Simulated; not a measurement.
## Relaxing TiSi4Ru3

Computed with an electronic-structure code, DFT r2SCAN, scalar-relativistic, plane waves, PAW. Settings: 500 eV cutoff, 6×6×6 k-mesh, Gaussian smearing of 0.10 eV, no spin polarisation.

What was changed: 6 of 8 Ti sites taken by Ru, cell and atoms relaxed.

Command:

```bash
dft run input.yaml --threads 2 --pin off --max-ram 5120MiB --backend cpu --events-out ev --progress --plain --runs-dir out
```

Input:

```yaml
crystal:
  lattice:
    - [-3.9956776391, 0.0, 4.1312207901]
    - [-3.9956776391, 0.0, -4.1312207901]
    - [0.0, -6.2754953008, 0.0]
  atoms:
    - { symbol: Ru, position: [0.5253760451, 0.4746239549, 0.5] }
    - { symbol: Ru, position: [0.0253760451, 0.9746239549, 0.5] }
    - { symbol: Ru, position: [0.5253753957, 0.9746246043, 0.5] }
    - { symbol: Ti, position: [0.0253753957, 0.4746246043, 0.5] }
    - { symbol: Ru, position: [0.5253749198, 0.9746250802, 1.0] }
    - { symbol: Ru, position: [0.0253749198, 0.4746250802, 1.0] }
    - { symbol: Ru, position: [0.5253756072, 0.4746243928, 1.0] }
    - { symbol: Ti, position: [0.0253756072, 0.9746243928, 1.0] }
    - { symbol: Si, position: [0.775374478, 0.224625522, 0.2499995323] }
    - { symbol: Si, position: [0.275374478, 0.724625522, 0.2499995323] }
    - { symbol: Si, position: [0.275374478, 0.724625522, 0.7500004677] }
    - { symbol: Si, position: [0.775374478, 0.224625522, 0.7500004677] }
    - { symbol: Si, position: [0.2753745381, 0.2246254619, 0.7499990323] }
    - { symbol: Si, position: [0.7753745381, 0.7246254619, 0.7499990323] }
    - { symbol: Si, position: [0.2753745381, 0.2246254619, 0.2500009677] }
    - { symbol: Si, position: [0.7753745381, 0.7246254619, 0.2500009677] }
basis:
  ecutwfc: 500
kpoints:
  mp_grid: { grid: [6, 6, 6] }
hamiltonian:
  xc: r2scan
scf:
  occupations: { method: gaussian, width: 0.1 }
output:
  forces: true
  stress: true
  eigenvalues: true
  write_density: true
  write_potential: true
  elf: true
  volumetric_format: npy
relax:
  adjacent_minimum: "off"
  f_tol: 0.015
  max_steps: 60
  cell: { stress_tol: 0.15 }
```

F is the free energy. Steps run on the plane waves of an earlier cell, but the last one, and at times one on the way, on a freshly chosen basis, so a repeated geometry can differ a little in energy.

Steps:

```tsv
step	F − F(1) (eV)	largest force component (eV/Å)	V (Å³/atom)	P (GPa)
1	0.0000	0.606	12.949	-0.73
2	-0.9746	0.420	12.894	-0.17
3	-0.9604	0.793	12.753	4.73
4	-1.2099	0.120	12.952	-0.96
5	-1.2472	0.035	12.846	1.00
6	-1.2516	0.005	12.908	-0.04
7	-1.2532	0.005	12.908	-0.04
```

Relaxed structure:

```cif
data_structure
_symmetry_space_group_name_H-M 'P 1'
_symmetry_Int_Tables_number 1
_cell_length_a 6.1500
_cell_length_b 5.7949
_cell_length_c 5.7953
_cell_angle_alpha 90.000
_cell_angle_beta 90.000
_cell_angle_gamma 89.993
_cell_volume 206.53
loop_
_atom_site_label
_atom_site_type_symbol
_atom_site_fract_x
_atom_site_fract_y
_atom_site_fract_z
_atom_site_occupancy
Ru1 Ru 0.52538 0.47462 0.50000 1
Ru2 Ru 0.02538 0.97462 0.50000 1
Ru3 Ru 0.52538 0.97462 0.50000 1
Ti1 Ti 0.02538 0.47462 0.50000 1
Ru4 Ru 0.52538 0.97462 0.00000 1
Ru5 Ru 0.02538 0.47462 0.00000 1
Ru6 Ru 0.52538 0.47462 0.00000 1
Ti2 Ti 0.02538 0.97462 0.00000 1
Si1 Si 0.76166 0.22462 0.25001 1
Si2 Si 0.28909 0.72463 0.25001 1
Si3 Si 0.28909 0.72463 0.74999 1
Si4 Si 0.76166 0.22462 0.74999 1
Si5 Si 0.28909 0.22463 0.75001 1
Si6 Si 0.76166 0.72462 0.75001 1
Si7 Si 0.28909 0.22463 0.24999 1
Si8 Si 0.76166 0.72462 0.24999 1
```

Symmetry: P4/mmm, No. 123, tetragonal system. The conventional cell has a = 4.098 Å, b = 4.098 Å, c = 6.150 Å, α = 90.00°, β = 90.00°, γ = 90.00°. Around Ru (site symmetry 4/mmm) lie 8 Si at 2.51 Å. Around Ru (site symmetry 4/mmm) lie 8 Si at 2.61 Å and 4 Ti at 2.90 Å. Around Ru (site symmetry 4/mmm) lie 8 Si at 2.51 Å. Ti (site symmetry 4/mmm) is surrounded by 8 Si at 2.61 Å and 4 Ru at 2.90 Å. Si (site symmetry 2mm) has 6 Ru at 2.51 to 2.61 Å and 2 Ti at 2.61 Å as nearest neighbours.

The run converged. Time: 11 min on 2 threads of Oxide Virtual Turin-like Processor (Zen 5) (shared host), peak memory 2.1 GiB.